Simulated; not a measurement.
ZnCu2SnS4 in space group I-42m (No. 121; Zn on 2a, Cu on 4d, Sn on 2b, S on 8i) under volume change, DFT-r²SCAN with PAW potentials, shape and atoms relaxed at each volume.

```json
[
 {"V (Å³/atom)": "18.029", "E − E(relaxed) (meV/atom)": "46.5", "P (GPa)": "9.15", "gap on the k-mesh (eV)": "0.63"},
 {"V (Å³/atom)": "18.623", "E − E(relaxed) (meV/atom)": "19.4", "P (GPa)": "5.56", "gap on the k-mesh (eV)": "0.53"},
 {"V (Å³/atom)": "19.217", "E − E(relaxed) (meV/atom)": "4.6", "P (GPa)": "2.54", "gap on the k-mesh (eV)": "0.43"},
 {"V (Å³/atom)": "19.812", "E − E(relaxed) (meV/atom)": "0.0", "P (GPa)": "0.00", "gap on the k-mesh (eV)": "0.33"},
 {"V (Å³/atom)": "20.406", "E − E(relaxed) (meV/atom)": "4.1", "P (GPa)": "-2.13", "gap on the k-mesh (eV)": "0.25"},
 {"V (Å³/atom)": "21.000", "E − E(relaxed) (meV/atom)": "15.4", "P (GPa)": "-3.92", "gap on the k-mesh (eV)": "0.17"},
 {"V (Å³/atom)": "21.595", "E − E(relaxed) (meV/atom)": "32.8", "P (GPa)": "-5.42", "gap on the k-mesh (eV)": "0.10"}
]
```

**Question.** What does a third-order Birch–Murnaghan fit give for V₀, B₀ and B′?

**Answer.** V₀ = 19.81 Å³/atom, B₀ = 77.4 GPa, B′ = 4.8.

The workflow started from a Materials Project entry (that database holds measured and hypothetical structures alike); the Crystallography Open Database copy checked does not list it. It is not the phase usual at ambient conditions (space group No. 82). The cell was relaxed with r²SCAN under the symmetry of its start; its stability against distortions is not shown here. No spin polarisation was allowed. Scalar-relativistic: spin–orbit coupling is off unless named, which matters more the heavier the elements.

Potentials: the later of the program's two PAW sets.
